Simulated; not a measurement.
Is this Ta₄N stable against decomposition?

These are results of an electronic-structure code, DFT PBE, scalar-relativistic, plane waves, PAW, not measurements. Settings: cutoff 420 eV, Γ-centred meshes spaced at most about 0.3 Å⁻¹, and about 0.25 Å⁻¹ or finer for metals (2π included), Gaussian smearing. No spin polarisation.

Formation energies are uncorrected and refer to the elements' standard structures at the same level (N₂ as a molecule).

Temperature and zero-point effects are left out. Spin–orbit coupling, which can matter for Ta, is left out. A magnetic state wasn't ruled out in cells without spin, among them Ta4N P-43m.

The competitors are the elements and 4 reference phases of this chemical system (from databases or known types: Ta2N, Ta3N5, Ta5N6, TaN), relaxed at the same level; other known phases may be missing.

The candidate was reached from: SnI4 type (P-43m).

```cif
data_structure
_symmetry_space_group_name_H-M 'P 1'
_symmetry_Int_Tables_number 1
_cell_length_a 4.4021
_cell_length_b 4.4021
_cell_length_c 4.4021
_cell_angle_alpha 90.000
_cell_angle_beta 90.000
_cell_angle_gamma 90.000
_cell_volume 85.31
loop_
_atom_site_label
_atom_site_type_symbol
_atom_site_fract_x
_atom_site_fract_y
_atom_site_fract_z
_atom_site_occupancy
Ta1 Ta 0.25818 0.74182 0.74182 1
Ta2 Ta 0.74182 0.25818 0.74182 1
Ta3 Ta 0.74182 0.74182 0.25818 1
Ta4 Ta 0.25818 0.25818 0.25818 1
N1 N 0.00000 0.00000 0.00000 1
```

Question: Is it stable, and against what?

Answer: Not stable. Its formation energy is -0.114 eV/atom. The lowest competing mixture at this composition is this:

```csv
phase,space group,source,share of atoms,ΔE_f (eV/atom)
Ta,-,element,0.4000,-0.0011
Ta2N,P-31m (No. 162),Materials Project,0.6000,-0.913
```

The lowest database cell of Ta (-0.0011) lies slightly below the reference, hence the non-zero entry.

The mixture lies at -0.548 eV/atom, and the candidate lies 0.43 eV/atom above it. The candidate matches no cell in the subsets of the Crystallography Open Database and the Materials Project at hand. A phase this far over the hull is unlikely to be made.
